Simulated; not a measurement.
Consider the following.

TiPbO$_{3}$:
```cif
data_O3PbTi
_chemical_formula_sum 'Pb1 Ti1 O3'
_space_group_name_H-M_alt 'Pm-3m'
_space_group_IT_number 221
_space_group_name_Hall '-P 4 2 3'
_cell_length_a 3.88392
_cell_length_b 3.88392
_cell_length_c 3.88392
_cell_angle_alpha 90.000
_cell_angle_beta 90.000
_cell_angle_gamma 90.000
loop_
_atom_site_label
_atom_site_type_symbol
_atom_site_symmetry_multiplicity
_atom_site_Wyckoff_symbol
_atom_site_fract_x
_atom_site_fract_y
_atom_site_fract_z
_atom_site_occupancy
Pb1 Pb 1 a 0.00000 0.00000 0.00000 1
Ti1 Ti 1 b 0.50000 0.50000 0.50000 1
O1 O 3 c 0.00000 0.50000 0.50000 1
```

This is the LDA-relaxed structure.

All from the unnamed program at the LDA level (PAW), unless another level is named. Estimate the Young's modulus.

270 GPa.

And the highest zone-centre frequency (without LO–TO term)?

62.6 meV.

This is a known high-temperature phase of the composition, computed here at zero pressure and temperature. The cell was relaxed with LDA under the symmetry of its start. At this level the phase is dynamically unstable (imaginary phonons). The run is not spin-polarised. Spin–orbit coupling is left out wherever it is not named.

Potentials: the later of the program's two PAW sets.
